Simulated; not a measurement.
C in space group Fd-3m (No. 227; C on 32e) under volume change, DFT-r²SCAN with PAW potentials, shape and atoms relaxed at each volume.

```
V (Å³/atom)  E − E(relaxed) (meV/atom)  P (GPa)  gap on the k-mesh (eV)
-----------  -------------------------  -------  ----------------------
11.873                            63.9    18.78                    2.06
12.265                            27.0    11.60                    2.20
12.656                               ?        ?                       ?
13.048                             0.0     0.00                    2.48
13.439                             5.8    -4.66                    2.54
13.830                               ?        ?                       ?
14.222                            47.9   -12.17                    2.64
```

Question: What belongs in the gaps?

Answer: 
- 13.830, E − E(relaxed) (meV/atom): 22.3
- 13.830, P (GPa): -8.69
- 13.830, gap on the k-mesh (eV): 2.59
- 12.656, E − E(relaxed) (meV/atom): 6.4
- 12.656, P (GPa): 5.39
- 12.656, gap on the k-mesh (eV): 2.35

Question: What does a third-order Birch–Murnaghan fit give for V₀, B₀ and B′?

Answer: V₀ = 13.05 Å³/atom, B₀ = 167 GPa, B′ = 3.8.

Question: How does the gap respond to pressure near equilibrium?

Answer: dE_g/d ln V ≈ 3.2 eV, so dE_g/dP = −(dE_g/d ln V)/B₀ ≈ -19 meV/GPa (for the gap sampled on this mesh).

The start of the workflow was typed in or built on a structure type. Its sites differ from those of the usual phase in this space group: another stacking or structure type. Symmetry was held in the r²SCAN relaxation; its stability against distortions is not shown here.

Potentials: the earlier of the program's two PAW sets. The files were generated under PBE; for other functionals the program regenerates the frozen cores, and for LDA and PBEsol the local potential too.
